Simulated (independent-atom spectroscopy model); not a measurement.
# X-ray reflectivity of Au / CeO₂ / InP

Calculated: specular X-ray reflectivity by Parratt recursion with Névot-Croce roughness and Henke factors; no beam divergence or background; θ is the grazing angle of incidence, not 2θ. Photon energy 8047.8 eV; layers from the top.

```
layer  density (g/cm³)  thickness (nm)  roughness of its top (nm)
   Au            17.41            15.6                       0.36
 CeO₂             6.63            1.88                       0.13
  InP             4.81       substrate                       0.63
```

```
θ (°)  log₁₀ R
  0.1    -0.02
 0.15    -0.03
  0.2    -0.04
 0.25    -0.05
  0.3    -0.06
 0.35    -0.08
  0.4    -0.10
 0.45    -0.15
  0.5    -0.23
 0.55    -0.51
  0.6    -1.15
 0.65    -1.01
  0.7    -1.22
 0.75    -1.87
  0.8    -1.91
 0.85    -1.65
  0.9    -1.76
 0.95    -2.22
    1    -2.76
 1.05    -2.36
  1.1    -2.18
 1.15    -2.31
  1.2    -2.76
 1.25    -3.35
  1.3    -2.88
 1.35    -2.64
  1.4    -2.69
 1.45    -3.06
  1.5    -3.84
 1.55    -3.47
  1.6    -3.06
 1.65    -3.01
  1.7    -3.25
 1.75    -3.97
  1.8    -4.24
 1.85    -3.51
  1.9    -3.32
 1.95    -3.44
    2    -3.93
 2.05    -5.42
  2.1    -4.05
 2.15    -3.66
  2.2    -3.65
 2.25    -3.95
  2.3    -4.88
 2.35    -4.86
  2.4    -4.09
 2.45    -3.91
  2.5    -4.04
 2.55    -4.55
```

The reflectivity stays below one half from 0.55° on. Away from its ends the grid shows 8 minima deeper than 0.02 in log₁₀ R, and log₁₀ R is -4.5 at 2.55°.
